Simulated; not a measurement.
Cr (simple cubic, Pm-3m) at seven volumes, plane-wave PAW PBEsol, scaled uniformly. One row is withheld.

| V (Å³/atom) | P (GPa) |
|---|---|
| 11.169 | 23.83 |
| 11.537 | 14.63 |
| 11.905 | ? |
| 12.274 | 0.00 |
| 12.642 | -5.78 |
| 13.010 | -10.74 |
| 13.378 | -14.99 |

Fit the shown pressures and predict the withheld one.

Third-order Birch–Murnaghan: P = (3/2)B₀(x^(7/2) − x^(5/2))[1 + (3/4)(B′ − 4)(x − 1)] with x = (V₀/V)^(2/3). Least squares on the six rows gives V₀ = 12.274 Å³/atom, B₀ = 207.9 GPa, B′ = 4.13. At V = 11.905, x = 1.0206 and P = 6.76 GPa. The run itself gave 6.75 GPa.

A made-up cell: these elements were put on the sites of a structure type; neither database checked (COD, Materials Project) lists it. It is not the phase usual at ambient conditions (space group No. 229). Symmetry was held in the PBEsol relaxation. At this level the phase is mechanically unstable. The workflow began spin-polarised and lost its moments.

Potentials: the earlier of the program's two PAW sets. The files were generated under PBE; for other functionals the program regenerates the frozen cores, and for LDA and PBEsol the local potential too.
